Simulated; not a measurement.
CsHgCl$_{3}$ (cubic perovskite, space group No. 221) at seven volumes, PBE (plane waves, PAW), scaled uniformly. One row is withheld.

```json
[
 {"V (Å³/atom)": "28.604", "P (GPa)": "3.35"},
 {"V (Å³/atom)": "29.547", "P (GPa)": "2.02"},
 {"V (Å³/atom)": "30.490", "P (GPa)": "0.92"},
 {"V (Å³/atom)": "31.433", "P (GPa)": "0.00"},
 {"V (Å³/atom)": "32.376", "P (GPa)": "-0.76"},
 {"V (Å³/atom)": "33.319", "P (GPa)": "?"},
 {"V (Å³/atom)": "34.262", "P (GPa)": "-1.91"}
]
```

Q: Fit the shown pressures and predict the withheld one.

A: P = (3/2)B₀(x^(7/2) − x^(5/2))[1 + (3/4)(B′ − 4)(x − 1)] with x = (V₀/V)^(2/3). Least squares on the six rows gives V₀ = 31.435 Å³/atom, B₀ = 27.8 GPa, B′ = 5.21. At V = 33.319, x = 0.9619 and P = -1.39 GPa. The run itself gave -1.39 GPa.

Space group Pm-3m (cubic perovskite). The workflow started from an entry of the Crystallography Open Database (COD), which files this formula under 2 space groups. Its standing as an ambient phase is unchecked. The cell was relaxed with PBE under the symmetry of its start; whether a distortion lowers the energy is not shown. Scalar-relativistic: spin–orbit coupling is off unless named, which matters more the heavier the elements.

Potentials: the later of the program's two PAW sets.
